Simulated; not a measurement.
PdCl₂:
```xyz
6
Lattice="3.5461 0.0000 0.0000 0.0000 10.5083 0.0000 0.0000 0.0000 3.3466" Properties=species:S:1:pos:R:3 pbc="T T T"
Pd     0.0000     0.0000     1.6733
Pd     1.7730     5.2542     0.0000
Cl     2.2671     6.7175     1.6733
Cl     1.2790     3.7908     1.6733
Cl     3.0520     1.4634     0.0000
Cl     0.4941     9.0449     0.0000
```

Relaxed with LDA.

Task: Map the valence electron density (e/Å³), cut off at 2 on the plane through (0.000, 0.000, 0.500) spanned by u = [0, 0, 1] and v = [1, 1, 0] in lattice vectors, from plane-wave PAW LDA.

Result: x is the fraction of u, y of v (the angle between them is 90°; rows are the nearest grid lines); atoms in the plane: Pd at (0.00, 0.00), Pd at (0.50, 0.50), Cl at (0.00, 0.64), Cl at (0.00, 0.36).
```
|999993110011399999|
|999832111111238999|
|874221222222122478|
|000011223322110000|
|000000011110000000|
|000000000000000000|
|000000000000000000|
|765310000000013567|
|027742100001247720|
|788742212212247887|
|665433358853334566|
|111249999999942111|
|111249999999942111|
|665433358853334566|
|788742212212247887|
|027742100001247720|
|765310000000013567|
|000000000000000000|
|000000000000000000|
|000000011110000000|
|000011223322110000|
|874221222222122478|
|999832111111238999|
|999993110011399999|
```
Scale: ten equal steps from 0.019 (start of '0') to 2.00 (end of '9'), in the order '0123456789'; x runs from 0.000 to 1.00, y from 0.000 (bottom) to 1.00 (top).

The density is the valence pseudo-density with augmentation charge, so density and ELF within about 1 Å of a nucleus are not all-electron values.

Space group Pnnm. The first step of the workflow began from a Materials Project structure, measured or hypothetical; the Crystallography Open Database files this formula in space group No. 58, but the cells were not matched. Its standing as an ambient phase is unchecked. The cell was relaxed with LDA under the symmetry of its start; its stability against distortions is not shown here. The run is not spin-polarised. A crystal of weakly bound chains computed without a dispersion correction: the cell and the soft elastic constants depend strongly on that.

Potentials: the later of the program's two PAW sets.
